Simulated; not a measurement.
# How much do the gradients of MgCr2Ag2O8 depend on the method?

Cell: a Materials Project structure (computed, not necessarily an observed phase).

```cif
data_MgCr2Ag2O8
_symmetry_space_group_name_H-M 'Amm2'
_symmetry_Int_Tables_number 38
_cell_length_a 6.5202
_cell_length_b 6.3686
_cell_length_c 9.1059
_cell_angle_alpha 90.000
_cell_angle_beta 90.000
_cell_angle_gamma 90.000
loop_
_atom_site_label
_atom_site_type_symbol
_atom_site_symmetry_multiplicity
_atom_site_Wyckoff_symbol
_atom_site_fract_x
_atom_site_fract_y
_atom_site_fract_z
Mg Mg 2 a 0.0000 0.0000 0.6584
Cr2 Cr 2 a 0.0000 0.0000 0.3602
Cr3 Cr 2 b 0.5000 0.0000 0.6417
Ag Ag 4 c 0.7382 0.0000 0.0036
O6 O 4 d 0.0000 0.7920 0.4813
O7 O 4 e 0.5000 0.7906 0.5358
O8 O 4 c 0.2780 0.0000 0.7446
O9 O 4 c 0.7969 0.0000 0.2546
```

One atom of each set is listed; the run and its k-mesh use a cell of 13 atoms with edges of 6.52, 5.56, 5.56 Å.

First run. All values are calculated (DFT, PBE, plane waves and PAW, scalar-relativistic, 420 eV cutoff, Γ-centred 4×5×5 k-points, Fermi–Dirac smearing 0.02 eV), not measured.

```
site  V_zz (10²¹ V/m²)     η
  Mg             -2.47  0.58
 Cr2              4.16  0.21
 Cr3              2.38  0.33
  Ag             -3.23  0.97
  O6              3.80  0.87
  O7             -4.28  0.84
  O8             -5.38  0.89
  O9             -2.69  0.94
```

Second run. The same atoms and settings, except that the functional is r2SCAN and the cutoff is 500 eV.

Problem. Given the first result, estimate the second.

Solution. 

| site | V_zz | η | change of V_zz |
| --- | --- | --- | --- |
| Mg | -2.51 | 0.56 | -0.04 |
| Cr2 | 3.97 | 0.23 | -0.19 |
| Cr3 | 2.22 | 0.09 | -0.16 |
| Ag | 4.05 | 0.92 | – |
| O6 | 4.22 | 0.80 | +0.42 |
| O7 | -4.35 | 0.92 | -0.07 |
| O8 | -5.46 | 0.97 | -0.08 |
| O9 | -3.04 | 0.95 | -0.35 |

The largest change of V_zz along a kept axis is on O6, from 3.80 to 4.22. The whole tensor moves most on Ag, by 0.87 along its most changed direction. In per cent, |V_zz| changes by +2 on Mg, -7 to -5 on Cr, +2 to +13 on O (all sites that start above 0.5, bar those whose gradient vanishes or changes sign or whose main axis turns by over 40°). Where |V_zz| stays above 0.1 and the axes keep their order, η moves most on Cr3, from 0.33 to 0.09. On Ag the largest principal value lies along another axis in the second run, so the two V_zz can't be compared directly.

Without spin–orbit coupling (the program notes it for Ag) the gradients can shift by some per cent, and by up to a factor of two, as the program warns.
For the first run: The largest force is 0.6 eV/Å, so the atoms aren't at the calculated equilibrium and relaxing them would move these values.
For the second run: At this cell the r2SCAN pressure is -6 GPa, so with r2SCAN the cell would shrink if it were relaxed. The entry's cell may itself be off. The largest force is 1.1 eV/Å, so the atoms aren't at the calculated equilibrium and relaxing them would move these values.

Run times: of two timed runs behind this (inputs of 13 atoms), the shorter took 67 s of wall time and the longer 2.2 min, on one thread of Arm Neoverse V1. Launch command: `dft run input.yaml --threads 1 --pin off --max-ram 2560MiB --backend cpu --events-out ev --progress --plain --runs-dir out`. The hosts were shared, so the times are rough. The program was a development build.
